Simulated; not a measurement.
A MoSe2/WS2 bilayer, stacking A'B at its r2SCAN+rVV10 geometry, run in a PAW code at 2 levels of theory. No magnetic order. The prototype was imposed, so other structures may be more stable.

The PBE+SOC input:
```yaml
crystal:
  lattice:
    - [3.2333959711, 0.0, 0.0]
    - [-1.6166979855, 2.8002030515, 0.0]
    - [0.0, 0.0, 44.1502933648]
  atoms:
    - { symbol: Mo, position: [0.3333333333, 0.6666666667, 0.2435375764] }
    - { symbol: Se, position: [0.6666666667, 0.3333333333, 0.2816261148] }
    - { symbol: Se, position: [0.6666666667, 0.3333333333, 0.2054420931] }
    - { symbol: W, position: [0.3333333333, 0.6666666667, 0.3906579118] }
    - { symbol: S, position: [0.0, 0.0, 0.4255753536] }
    - { symbol: S, position: [0.0, 0.0, 0.3557530645] }
  periodic: [true, true, false]
kpoints:
  mp_grid: { grid: [12, 12, 1] }
  band_path:
    path: [[0.0, 0.0, 0.0], [0.5, 0.0, 0.0], [0.3333333333, 0.3333333333, 0.0]]
    npoints: 1
hamiltonian:
  xc: pbe
scf:
  occupations: { method: fermi_dirac, width: 0.02 }
  n_extra_bands: 10
magnetization:
  noncollinear: true
  spin_orbit: true
output:
  forces: true
  stress: true
  eigenvalues: true
```

Main results, then, where recorded, the levels near the gap in eV from the Fermi energy (columns number the bands from 0), one row a point of the path (Γ, M, K):
```
Crystal: 6 atoms, lattice volume = 399.744 Å³
Symmetry: 6 space group operations + 6 with time reversal
Magnetic group: BNS 156.50 (UNI 1280)
```
```
Basis set: ecut = 420 eV, 7947 PW (Γ)
k-points: 19 of 144 (time reversal used)
SCF converged after 13 iterations
Free energy (F): -28113.644075 eV
Fermi energy:    -4.695827 eV
--- Forces (eV/Å), atoms counted from 1 ---
  atom   1  Mo      0.00000      0.00000    -0.01165
  atom   2  Se      0.00000      0.00000      0.20539
  atom   3  Se      0.00000      0.00000    -0.31417
  atom   4  W       0.00000      0.00000      0.02384
  atom   5  S       0.00000      0.00000      0.27217
  atom   6  S       0.00000      0.00000    -0.17560
--- 2D stress c σ (N/m, compression-positive) ---
        2.981619       0.000000       0.000000
        0.000000       2.981619       0.000000
        0.000000       0.000000       0.000000
  P = ½ c Tr σ = 2.9816 N/m
```
```tsv
band_66	band_67	band_68	band_69	band_70	band_71	band_72	band_73	band_74	band_75	band_76	band_77
-1.499	-1.499	-1.134	-1.134	-0.545	-0.545	1.627	1.627	1.692	1.692	1.992	1.992
-1.897	-1.897	-1.333	-1.333	-1.050	-1.050	1.469	1.469	1.552	1.552	1.907	1.907
-2.888	-2.860	-1.313	-0.867	-0.644	-0.463	0.469	0.489	1.128	1.150	1.876	1.913
```

With PBE+SOC the gap is 0.93 eV and direct, at K.

Task: Another run on the same cell gave
```
Basis set: ecut = 500 eV, 10055 PW (Γ)
k-points: 19 of 144 (time reversal used)
SCF converged after 11 iterations
Free energy (F): -28137.598909 eV
Fermi energy:    -5.446646 eV
--- Forces (eV/Å), atoms counted from 1 ---
  atom   1  Mo      0.00000      0.00000    -0.01279
  atom   2  Se      0.00000      0.00000    -0.03726
  atom   3  Se      0.00000      0.00000    -0.02779
  atom   4  W       0.00000      0.00000      0.01855
  atom   5  S       0.00000      0.00000      0.01321
  atom   6  S       0.00000      0.00000      0.04612
--- 2D stress c σ (N/m, compression-positive) ---
        1.545204       0.000000       0.000000
        0.000000       1.545204       0.000000
        0.000000       0.000000       0.000000
  P = ½ c Tr σ = 1.5452 N/m
```
```tsv
band_33	band_34	band_35	band_36	band_37	band_38
-1.131	-0.614	0.000	2.425	2.425	2.641
-1.429	-0.814	-0.624	2.219	2.249	2.586
-2.489	-0.564	-0.021	1.138	1.783	2.624
```
Which level of theory and mesh gave it?

Result: It is r2SCAN, on 12×12×1; the blocks that differ from the first input, but for the band path:
```yaml
hamiltonian:
  xc: r2scan
scf:
  occupations: { method: fixed }
  n_extra_bands: 5
```
(magnetization left out)
r2SCAN gives an indirect gap of 1.14 eV, from Γ to K; the least direct gap is 1.16 eV at K. The mean in-plane stress at these positions is +1.55 N/m, compression counted positive.

Totals of different functionals, or with and without spin-orbit coupling, can't be compared.

Only the levels marked +SOC include spin-orbit coupling.

For some runs the program warns that the potential is rough where the density is thin, which bears on empty states near the vacuum.

Timing: 5 timed runs behind this (inputs of 6 atoms) took 23 s to 3.8 min of wall time each (median 1.9 min), on 4 threads of Arm Neoverse V1. Among them: PBE band structure, 23 s; r2SCAN single point, 39 s; r2SCAN+rVV10 relaxation, 3.8 min. Launch command: `dft run input.yaml --threads 4 --pin off --max-ram 5529MiB --backend cpu --events-out ev --progress --plain --runs-dir out`. Each time covers all that its run computed. The hosts were shared, so the times are rough. The program was a development build.
